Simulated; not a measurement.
Monolayer P (puckered, Pmna in the vacuum cell, 4 atoms) under equal strain ε along x and y, atoms relaxed, the unnamed program at the r²SCAN+D4 level (PAW). Strained cells keep size and symmetry, so buckling is not allowed; words on stability below refer to the unstrained layer.

```json
[
 {"ε (%)": "-4", "tension xx (N/m)": "-6.55", "gap on the k-mesh (eV)": "0.54"},
 {"ε (%)": "-2", "tension xx (N/m)": "-2.99", "gap on the k-mesh (eV)": "0.81"},
 {"ε (%)": "0", "tension xx (N/m)": "0.00", "gap on the k-mesh (eV)": "1.04"},
 {"ε (%)": "2", "tension xx (N/m)": "?", "gap on the k-mesh (eV)": "?"},
 {"ε (%)": "4", "tension xx (N/m)": "4.52", "gap on the k-mesh (eV)": "1.33"}
]
```

Task: Fit the shown tensions and predict the withheld one.

Result: A parabola gives σ = 0.01 + 138.3ε + (-641)ε² N/m, whose slope estimates C11 + C12. At ε = 0.02 that is 2.52 N/m. The run itself gave 2.49 N/m.

Task: Do the same for the gap, with a straight line.

Result: E_g = 0.98 + (9.71)ε eV gives 1.17 eV. The run gave 1.24 eV, so a line does not hold over the range.

A layer that has been made, often on a substrate. The r²SCAN+D4 relaxation kept the symmetry of its start; its stability against distortions is not shown here.

Potentials: the later of the program's two PAW sets.
